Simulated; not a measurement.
## TmSb: energy against volume and a worked fit

The structure is cubic, space group Fm-3m (No. 225). Conventional cell: a = 6.105 Å, b = 6.105 Å, c = 6.105 Å, α = 90.00°, β = 90.00°, γ = 90.00°. Around Tm (site symmetry m-3m) lie 6 Sb at 3.05 Å. Sb (site symmetry m-3m) is surrounded by 6 Tm at 3.05 Å.

The cell was scaled at fixed shape and fractions and run with an electronic-structure code, all-electron LAPW, scalar-relativistic; r2SCAN, k mesh 8 × 8 × 8 on the cell of 2 atoms, fermi-dirac occupations of 0.05 eV, collinear spin, ferromagnetic start, no spin-orbit coupling. Energies are those that the program minimises, any entropy of the smearing included. For a metal such a mesh isn't converged to the digits shown. The magnetic state is the one that the start led to, which needn't be the lowest. Plain semilocal runs treat an open f shell poorly.

| V (Å³/atom) | energy over the lowest row (meV/atom) |
| --- | --- |
| 26.7412 | 56.17 |
| 27.3101 | 34.87 |
| 27.8791 | 19.11 |
| 28.4480 | ? |
| 29.0170 | 2.11 |
| 29.5860 | 0.00 |
| 30.1549 | 1.60 |

Task: Fit the third-order Birch-Murnaghan form, give V0, B0 and B′, and predict the energy left open.

Result: With y = (V0/V)^(2/3), E = E0 + (9 V0 B0/16) [(y - 1)³ B′ + (y - 1)² (6 - 4y)]. Least squares through the rows shown give V0 = 29.6161 Å³/atom, E0 = -0.01 meV, B0 = 54.28 GPa (1 eV/Å³ = 160.218 GPa) and B′ = 4.08, with a largest miss of 0.01 meV. At V = 28.4480 the form with these constants gives 8.34 meV; the run gave 8.36 meV an atom.

The r2SCAN equation of state behind this (2 atoms in its input) took 41 min of wall time on 2 threads of AMD EPYC 7R13 (Zen 3). The host was shared, so the time is rough. The program was a development build.
